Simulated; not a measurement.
Consider the following.

Ti3O5:
```yaml
crystal:
  lattice:
    - [1.87826, -4.91027, 0.00000]
    - [1.87826, 4.91027, 0.00000]
    - [0.00000, 0.00000, 10.00834]
  atoms:
    - { symbol: Ti, position: [0.69968, 0.30032, 0.75000] }
    - { symbol: Ti, position: [0.30032, 0.69968, 0.25000] }
    - { symbol: Ti, position: [0.37065, 0.62935, 0.55791] }
    - { symbol: Ti, position: [0.62935, 0.37065, 0.44209] }
    - { symbol: Ti, position: [0.62935, 0.37065, 0.05791] }
    - { symbol: Ti, position: [0.37065, 0.62935, 0.94209] }
    - { symbol: O, position: [0.72786, 0.27214, 0.25000] }
    - { symbol: O, position: [0.27214, 0.72786, 0.75000] }
    - { symbol: O, position: [0.44744, 0.55256, 0.37738] }
    - { symbol: O, position: [0.55256, 0.44744, 0.62262] }
    - { symbol: O, position: [0.55256, 0.44744, 0.87738] }
    - { symbol: O, position: [0.44744, 0.55256, 0.12262] }
    - { symbol: O, position: [0.81730, 0.18270, 0.93258] }
    - { symbol: O, position: [0.18270, 0.81730, 0.06742] }
    - { symbol: O, position: [0.18270, 0.81730, 0.43258] }
    - { symbol: O, position: [0.81730, 0.18270, 0.56742] }
```
The run is spin-polarised.

This is the r²SCAN-relaxed structure.

Task: All from r²SCAN in a plane-wave PAW code, unless another level is named. Estimate the magnetic order.

Result: ferromagnetic.

Task: Predict the Bader charges.

Result: Ti +2.12 to +2.15, O -1.33 to -1.23 e.

Space group Cmcm. The first step of the workflow began from a Materials Project structure, measured or hypothetical; the Crystallography Open Database files this formula in space group No. 63, but the cells were not matched. Whether it is the stable phase at ambient conditions was not checked. The cell was relaxed with r²SCAN under the symmetry of its start; its stability against distortions is not shown here. The final state is ferromagnetic, chosen from 3 collinear starts compared on coarse meshes (ties went to the first, and starts can fall back to one state), not a proven ground state. Other orbital occupations within this spin state were not tried. No Hubbard U is applied.

Potentials: the later of the program's two PAW sets.
